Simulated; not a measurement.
These are results of DFT PBE, scalar-relativistic, plane waves, PAW, not measurements. All cells share a 420 eV cutoff and Γ-centred k meshes spaced at most about 0.3 Å⁻¹ (about 0.25 or finer for metals, 2π included). Spin is collinear in cells that carry moments; the others ran without spin or lost their moments.

Temperature and zero-point effects are left out.

Two relaxed structures of LuPdO2:

A. (parallel moments up to 0.7 μB)

```
Lu Pd O
1.0
     1.71608    0.99078    5.26361
    -1.71608    0.99078    5.26361
     0.00000   -1.98156    5.26361
Lu Pd O
1 1 2
Direct
  0.50000 0.50000 0.50000
  0.00000 0.00000 0.00000
  0.23420 0.23420 0.23420
  0.76580 0.76580 0.76580
```

B. (no moments)

```
Lu Pd O
1.0
     3.97276    0.00000    0.00000
     0.00000    3.97276    0.00000
     0.00000    0.00000    3.01237
Lu Pd O
1 1 2
Direct
  0.50000 0.50000 0.00000
  0.00000 0.00000 0.00000
  0.50000 0.00000 0.50000
  0.00000 0.50000 0.50000
```

Question: Which would you expect to be lower, and how large is the difference?

Answer: A is lower, by 0.36 eV/atom. A has space group R-3m (No. 166), 13.4 Å³/atom and no gap on its mesh; B has space group P4/mmm (No. 123), 11.9 Å³/atom and no gap. Counting O atoms around Lu and Pd (those within 1.25 times the shortest such distance or 1.15 times the sum of covalent radii, 1.27 where that leaves under three; the shortest distance is added where it exceeds 1.18 times the sum of covalent radii), A has Lu 6, Pd 6 from 2.5 Å and B has Lu 8, Pd 8 from 2.5 Å. Their magnetic states differ too, which can make part of the margin. The lower one is the more open, so pressure narrows the difference. In A, around Lu lie 6 O at 2.25 Å and 6 Pd at 3.29 Å; around Pd lie 6 O at 2.53 Å and 6 Lu at 3.29 Å; O has 3 Lu at 2.25 Å, 3 Pd at 2.53 Å and 3 O at 2.91 Å. In B, Lu is surrounded by 8 O at 2.49 Å, 4 Pd at 2.81 Å and 2 Lu at 3.01 Å; Pd has 8 O at 2.49 Å, 4 Lu at 2.81 Å and 2 Pd at 3.01 Å; O has 4 Lu at 2.49 Å, 4 Pd at 2.49 Å, 4 O at 2.81 Å and 2 O at 3.01 Å. Both come from invented guesses. The lowest form computed isn't among them: it has space group P4/mmm (No. 123), 13.6 Å³/atom and lies 77 meV/atom below the best shown.

In P4/mmm an odd number of electrons in the primitive cell allows no gap without spin; a larger cell or a magnetic state could open one. A magnetic state wasn't ruled out in cells without spin, among them P4/mmm. The magnetic state reached may not be the lowest. Cells relaxed within their symmetry can be saddle points. Some candidate types were left out of the draw beforehand, so a known form may be missing.
